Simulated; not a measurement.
Trial structure of Sr₂Al, not yet relaxed:

```
CELL_PARAMETERS angstrom
0.00000 4.63648 4.63648
4.63648 0.00000 4.63648
4.63648 4.63648 0.00000
ATOMIC_POSITIONS crystal
Sr 0.12500 0.12500 0.12500
Sr 0.62500 0.12500 0.12500
Sr 0.12500 0.12500 0.62500
Sr 0.12500 0.62500 0.12500
Al 0.50000 0.50000 0.50000
Al 0.75000 0.75000 0.75000
```

These are results of DFT PBE, scalar-relativistic, plane waves, PAW, not measurements. Settings: cutoff 420 eV, Γ-centred mesh 4×4×4 on the computed 6-atom cell, Gaussian smearing of 0.10 eV; no spin polarisation.

The zero of energy is the elements' standard structures at the same level; no fitted shifts are applied.

Question: How far from equilibrium is it?

Answer: The pressure is 3.1 GPa (it wants to expand), the largest force is 0.00 eV/Å (symmetry fixes the atoms), and the energy is +0.70 eV/atom against the elements. The shortest distance is 3.28 Å.

Question: Is it a good guess?

Answer: A fair one: relaxing gains under 0.1 eV/atom (the start's value is from the coarse mesh, so the gain is rough) in 7 ionic steps and ends at +0.63 eV/atom on the finer mesh. The symmetry stays Fd-3m (No. 227). The end has the cubic Laves (C15) type. The volume per atom grows by 22.1 %, from 33.2 to 40.6 Å³. The shortest distance goes from 3.28 Å (Sr–Sr) to 3.50 Å (Sr–Sr). Conventional cell: a = 9.910 Å. Around Sr lie 6 Sr at 3.50 Å and 6 Al at 4.11 Å; around Al lie 12 Sr at 4.11 Å and 4 Al at 4.29 Å.

The last run used an 8×8×8 mesh for its 6-atom cell and Gaussian smearing of 0.10 eV. The relaxation can't lower the symmetry of the start, and the grade says only how near the guess is to its own end. Symmetry constrained the relaxation, so the result can be a saddle point. Another cell of Sr2Al relaxed alike, in Fm-3m, lies 0.60 eV/atom lower, so this cell isn't the stable form at this level.

Wall time of the runs, where recorded: PBE single point (6 atoms), 2.8 s; PBE cell relaxation (3 runs, 3 to 6 atoms), 22 to 46 s each. They ran on one thread of Arm Neoverse V1. Launch command: `dft run input.yaml --threads 1 --pin off --max-ram 2560MiB --backend cpu --events-out ev --progress --plain --runs-dir out`. This isn't a like-for-like benchmark. The hosts were shared, so the times are rough. The program was a development build.
